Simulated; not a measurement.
Phonons of a relaxed structure of W by density-functional perturbation theory (low response-accuracy setting, no LO–TO term) at Γ and zone-boundary points with q components 0 or ½ of the primitive reciprocal vectors. These are PBEsol (plane waves to 420 eV, PAW, scalar-relativistic) values and carry that method's errors. Γ-centred k-mesh 22×22×22, Fermi–Dirac smearing 0.05 eV. The values are rounded to 5 cm⁻¹; in metals and narrow-gap cells they move by 10 % and more with mesh and smearing.

```xyz
1
Lattice="-1.5772 1.5772 1.5772 1.5772 -1.5772 1.5772 1.5772 1.5772 -1.5772" Properties=species:S:1:pos:R:3 pbc="T T T"
W      0.0000     0.0000     0.0000
```

Space group Im-3m (No. 229), bcc (W type).

Question: Is this structure dynamically stable at those wavevectors?

Answer: No instability shows at these points (nothing beyond 15i cm⁻¹, the threshold used here). Other wavevectors were not sampled, so this does not prove stability.

Question: Give the phonon wavenumbers.

Answer: 
| q | wavenumbers (cm⁻¹; i marks imaginary) |
|---|---|
| Γ | 0 (×3) |
| N (½, 0, 0) | 120, 150, 225 |
| H (½, ½, ½) | 170 (×3) |

No spin polarisation in the result.
